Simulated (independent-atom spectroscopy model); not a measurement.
k-ratios are calculated against notional pure-element standards by Monte Carlo with 8000 tracks; absorption is included, secondary fluorescence is not, and H to Be give no line.

Question: At 15 keV and take-off angle 40° a compound of density 8.999 g/cm³ gives the k-ratios Hf Lα 0.155, Fe Kα 0.377, Ge Lα 0.308. It holds only these elements. What is its simplest formula?

Answer: The composition follows by iterating the matrix correction: HfFe₆Ge₆, with mass fractions Hf 18.8 %, Fe 35.3 %, Ge 45.9 %. The matrix corrections, mass fraction over k-ratio, are Hf 1.21, Fe 0.94, Ge 1.49; the escaping fractions of the generated X-rays are Hf 0.97, Fe 0.97, Ge 0.48.

Run: 0.70 s of CPU time on 1 thread of Intel(R) Xeon(R) Processor @ 2.60GHz (shared host), peak memory 0.87 GiB. The time includes the standards where they had not yet been cached.
